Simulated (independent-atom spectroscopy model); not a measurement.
**BI₃: electron backscattering and penetration**

Material: BI₃, density 4.172 g/cm³ (from a cell in the Crystallography Open Database). Simulated by single-scattering Monte Carlo in a thick homogeneous target (6000 tracks per energy, so values carry statistical noise): Dirac partial-wave elastic cross sections of free atoms and continuous slowing down by the Joy-Luo formula, without straggling or secondary electrons. Tracks are followed down to 3 % of the beam energy or 100 eV, whichever is larger.

Beam tilt 60° from the normal.

| beam (keV) | backscatter coefficient | mean exit energy / beam energy | depth holding 99 % of tracks (nm) | median deposition depth (nm) | radius holding 90 % of exits (nm) |
| --- | --- | --- | --- | --- | --- |
| 2 | 0.53 | 0.75 | 69 | 15 | 39 |
| 10 | 0.57 | 0.80 | 690 | 180 | 400 |
| 20 | 0.57 | 0.82 | 2100 | 560 | 1200 |

Run: 0.92 s of CPU time on 1 thread of Intel(R) Xeon(R) Processor @ 2.60GHz (shared host), peak memory 0.87 GiB.
